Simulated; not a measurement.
MoP (WC type, space group P-6m2)

```xyz
2
Lattice="3.2350 0.0000 0.0000 -1.6175 2.8016 0.0000 0.0000 0.0000 3.1816" Properties=species:S:1:pos:R:3 pbc="T T T"
Mo     0.0000     0.0000     0.0000
P      1.6175     0.9339     1.5908
```

Two coordinates are scanned: the volume, and the ratio of the stretch along z (the conventional c axis) to the stretch across it. Atoms keep their fractional coordinates.

Level of theory: r2SCAN (plane waves to 500 eV, PAW, scalar-relativistic). k mesh 17×17×15 (Γ-centred), Fermi-Dirac smearing 0.05 eV. The energy includes the smearing's −TS. Compression counts positive. With partly filled bands, the response to shear is sensitive to the k mesh, so small differences along c/a are uncertain. MoP is run without spin polarisation. MoP was relaxed with its symmetry unable to fall. The zero of ΔE is the relaxed starting cell.

ΔE (eV/atom), with V/V₀ across and (c/a)/(c/a)₀ down:

```tsv
(c/a)/(c/a)₀ \ V/V₀	0.960	0.973	0.987	1.000	1.013	1.027	1.040
0.960	0.040	0.027	0.019	0.015	0.015	0.018	0.025
0.973	0.029	0.017	0.010	0.007	0.007	0.011	0.018
0.987	0.022	0.011	0.004	0.002	0.003	0.007	0.015
1.000	0.018	0.008	0.002	0.000	0.002	0.007	0.016
1.013	0.018	0.008	0.003	0.002	0.004	0.010	0.019
1.027	0.021	0.012	0.007	0.006	0.009	0.016	0.025
1.040	0.027	0.018	0.014	0.014	0.017	0.024	0.034
```

σxx (GPa), with V/V₀ across and (c/a)/(c/a)₀ down:

```tsv
(c/a)/(c/a)₀ \ V/V₀	0.960	0.973	0.987	1.000	1.013	1.027	1.040
0.960	7.1	3.7	0.6	-2.4	-5.1	-7.6	-9.9
0.973	7.8	4.5	1.3	-1.6	-4.3	-6.9	-9.2
0.987	8.7	5.3	2.1	-0.8	-3.5	-6.1	-8.4
1.000	9.5	6.1	3.0	0.0	-2.7	-5.3	-7.7
1.013	10.4	7.0	3.8	0.8	-1.9	-4.5	-6.9
1.027	11.3	7.8	4.6	1.7	-1.1	-3.7	-6.1
1.040	12.1	8.7	5.5	2.5	-0.3	-2.8	-5.3
```

Read from the data:

- Modulus against c/a change at fixed volume, (3/4V)·∂²E/∂(ln c/a)² (fit, atoms clamped) = 150 GPa
- Lowest place on the grid = V/V₀ = 1.000, (c/a)/(c/a)₀ = 1.000 (0 meV/atom)
- Highest place on the grid = V/V₀ = 0.960, (c/a)/(c/a)₀ = 0.960 (40 meV/atom)

(Under strain, the slope of the energy per volume gives the stress and its curvature an elastic modulus.)
